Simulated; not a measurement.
# BP: computed property card

BP:
```yaml
crystal:
  lattice:
    - [2.71080, 0.00000, 0.00000]
    - [0.00000, 2.71080, 0.00000]
    - [0.00000, 0.00000, 2.71080]
  atoms:
    - { symbol: B, position: [0.00000, 0.00000, 0.00000] }
    - { symbol: P, position: [0.50000, 0.50000, 0.50000] }
```

Space group Pm-3m (No. 221), CsCl type; conventional cell a = b = c = 2.711 Å, α = β = γ = 90.00°.

Method: DFT-r²SCAN with PAW potentials. Structure relaxed to zero pressure with the same functional. Other levels are named where they apply.

**Cell and energy**

- Volume per atom = 9.96 Å³
- Density = 3.48 g/cm³
- Formation energy from the elements (no fitted shifts) = 1.63 eV/atom

**Electronic structure**

Electronic character: metallic (no gap)
Density of states at the Fermi level: 0.37 states/eV per atom (mean over ±0.08 eV)

**Mechanics**

* **Bulk modulus (Birch–Murnaghan fit)**: 124 GPa
* **Pressure derivative B′**: 3.9
* **Elastic constants (relaxed ions, GPa)**: C11 = 107, C12 = 132, C44 = -46.3
* **Mechanical stability**: unstable (C has a negative eigenvalue)

**Charges**

- Bader charges = B +0.05, P -0.05 e

The start of the workflow was typed in or built on a structure type; neither database checked (COD, Materials Project) lists it. It is not the phase usual at ambient conditions (space group No. 216). Symmetry was held in the r²SCAN relaxation. The volume moved by 19 % from the start of the relaxation. Its formation energy is positive at this level, so it is unstable against the elements, and with C44 < 0 and C11 < C12 it is not metastable either: only the held symmetry keeps it in this structure. As this level gives no gap, shear constants depend on the k-mesh and smearing (Fermi–Dirac, 0.1 eV here). On the denser mesh and wider smearing of the elastic run this cell carries a stress of 0.3 GPa. The references are the lowest solids computed at this level, not always the standard phases.

Potentials: the earlier of the program's two PAW sets. The files were generated under PBE; for other functionals the program regenerates the frozen cores, and for LDA and PBEsol the local potential too.
